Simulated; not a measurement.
# Calculated ²⁰⁹Bi nuclear quadrupole resonance for Bi2S3

Cell: a COD entry (listed for 5.9 GPa), ions relaxed with PBE at fixed cell.

Space group Pnma (No. 62); a = 10.7580, b = 3.8833, c = 10.6500 Å.

```csv
site,Wyckoff,site symmetry,x,y,z
Bi1,4c,.m.,0.9952,0.2500,0.6773
Bi5,4c,.m.,0.3239,0.2500,0.4719
S9,4c,.m.,0.0511,0.2500,0.1288
S13,4c,.m.,0.3757,0.2500,0.0584
S17,4c,.m.,0.2228,0.2500,0.7985
```

One atom of each set is listed.

Computed with an electronic-structure code: DFT, r2SCAN, plane waves and PAW, scalar-relativistic, 500 eV cutoff, Γ-centred 3×7×3 k-points, Fermi–Dirac smearing 0.02 eV.

²⁰⁹Bi: I = 9/2, Q = -516.0 mb (year-2017 value). Static lattice, zero field.

**Question.** At which frequencies do the ²⁰⁹Bi NQR lines lie?

**Answer.** For I = 9/2 and η = 0 the lines are |C_Q|/24 times 1, 2, 3 and 4; η shifts the lowest up most.

| site | atoms | V_zz (10²¹ V/m²) | C_Q (MHz) | η | line frequencies (MHz) |
| --- | --- | --- | --- | --- | --- |
| Bi1 | 4 | -1.96 | 24.4 | 0.15 | 1.21, 1.98, 3.04, 4.06 |
| Bi5 | 4 | -11.99 | 150 | 0.14 | 7.30, 12.2, 18.6, 24.9 |

At this cell the r2SCAN pressure is 7 GPa, so with r2SCAN the cell would grow if it were relaxed. Spin–orbit coupling is left out, which by the program's warning shifts gradients at and beside heavy atoms such as Bi by some per cent, and by up to a factor of two. Newer work puts Q(²⁰⁹Bi) near −420 mb, which would lower these couplings by about a fifth.

Timing: the run behind this (20 atoms in its input) took 2 min of wall time on 2 threads of Intel Xeon at 2.5 GHz (Skylake/Cascade Lake), with a peak memory of 2.1 GiB. The command was `dft run input.yaml --threads 2 --pin off --max-ram 5120MiB --backend cpu --events-out ev --progress --plain --runs-dir out`. The host was shared with other jobs. The program was a development build.
